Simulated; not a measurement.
PbS:
```cif
data_PbS
_chemical_formula_sum 'Pb1 S1'
_space_group_name_H-M_alt 'P 1'
_space_group_IT_number 1
_cell_length_a 4.17340
_cell_length_b 4.17340
_cell_length_c 4.17340
_cell_angle_alpha 60.014
_cell_angle_beta 60.014
_cell_angle_gamma 60.014
loop_
_space_group_symop_operation_xyz
  'x, y, z'
loop_
_atom_site_label
_atom_site_type_symbol
_atom_site_fract_x
_atom_site_fract_y
_atom_site_fract_z
_atom_site_occupancy
Pb1 Pb 0.50000 0.50000 0.50000 1
S1 S 0.00000 0.00000 0.00000 1
```

Relaxed with PBEsol.

### Question
Give the optical modes at the zone centre with their infrared activity from DFPT, PBEsol in a plane-wave PAW code.

### Answer
Transverse frequencies, without the LO–TO term; a row sums one degenerate level.

| ω (cm⁻¹) | degeneracy | IR ((D/Å)²/amu) | activity |
|---|---|---|---|
| 55 | 2 | 32.50 | IR |
| 55 | 1 | 16.22 | IR |

Space group Fm-3m (rock salt). The PBEsol relaxation kept the symmetry of its start; of distortions, only those at the zone centre were tested. Scalar-relativistic: spin–orbit coupling is off unless named, which matters more the heavier the elements.

Potentials: the earlier of the program's two PAW sets. The files were generated under PBE; for other functionals the program regenerates the frozen cores, and for LDA and PBEsol the local potential too.
